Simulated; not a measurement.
Data:

ZrO2:
```cif
data_O8Zr4
_chemical_formula_sum 'Zr4 O8'
_space_group_name_H-M_alt 'Pca21'
_space_group_IT_number 29
_space_group_name_Hall 'P 2c -2ac'
_cell_length_a 5.21319
_cell_length_b 5.01478
_cell_length_c 5.02991
_cell_angle_alpha 90.000
_cell_angle_beta 90.000
_cell_angle_gamma 90.000
loop_
_atom_site_label
_atom_site_type_symbol
_atom_site_symmetry_multiplicity
_atom_site_Wyckoff_symbol
_atom_site_fract_x
_atom_site_fract_y
_atom_site_fract_z
_atom_site_occupancy
Zr1 Zr 4 a 0.03151 0.26777 0.25346 1
O1 O 4 a 0.36805 0.07181 0.39012 1
O2 O 4 a 0.26569 0.53950 0.00042 1
```

This is the LDA-relaxed structure.

Q: All from DFT-LDA with PAW potentials, unless another level is named. Give the band gap.

A: 3.88 eV (indirect).

Q: Give the electron effective mass.

A: 1.2, 2.1, 3.4 mₑ (principal values).

Q: And the valence-band maximum?

A: at Γ.

Space group Pca2_1. The cell was relaxed with LDA under the symmetry of its start. The run is not spin-polarised. Spin–orbit coupling is left out wherever it is not named.

Potentials: the later of the program's two PAW sets.
